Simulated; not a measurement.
Input:

K$_{2}$LiRhF$_{6}$:
```cif
data_F24K8Li4Rh4
_chemical_formula_sum 'K8 Li4 Rh4 F24'
_space_group_name_H-M_alt 'Fm-3m'
_space_group_IT_number 225
_space_group_name_Hall '-F 4 2 3'
_cell_length_a 7.82441
_cell_length_b 7.82441
_cell_length_c 7.82441
_cell_angle_alpha 90.000
_cell_angle_beta 90.000
_cell_angle_gamma 90.000
loop_
_atom_site_label
_atom_site_type_symbol
_atom_site_symmetry_multiplicity
_atom_site_Wyckoff_symbol
_atom_site_fract_x
_atom_site_fract_y
_atom_site_fract_z
_atom_site_occupancy
K1 K 8 c 0.25000 0.25000 0.25000 1
Li1 Li 4 b 0.50000 0.50000 0.50000 1
Rh1 Rh 4 a 0.00000 0.00000 0.00000 1
F1 F 24 e 0.00000 0.00000 0.24969 1
```
(The calculation used a cell of 10 atoms; values per cell refer to that cell.)

This is the LDA-relaxed structure.

Problem. All from LDA in a plane-wave PAW code, unless another level is named. Predict the electronic dielectric constant ε∞ (DFPT).

Solution. 2.62.

Problem. Next, the static dielectric constant ε0 (ions relaxed, cell fixed)?

Solution. 7.20.

Problem. Predict the Born charges (a third of the trace).

Solution. K +1.22, Li +1.42, Rh +2.21, F -1.01 e.

The first step of the workflow began from a Materials Project structure, measured or hypothetical; the Crystallography Open Database copy checked does not list it. Its standing as an ambient phase is unchecked. The LDA relaxation kept the symmetry of its start; phonons on a q-mesh show no instability. No spin polarisation was allowed. Spin–orbit coupling is left out wherever it is not named.

Potentials: the later of the program's two PAW sets.
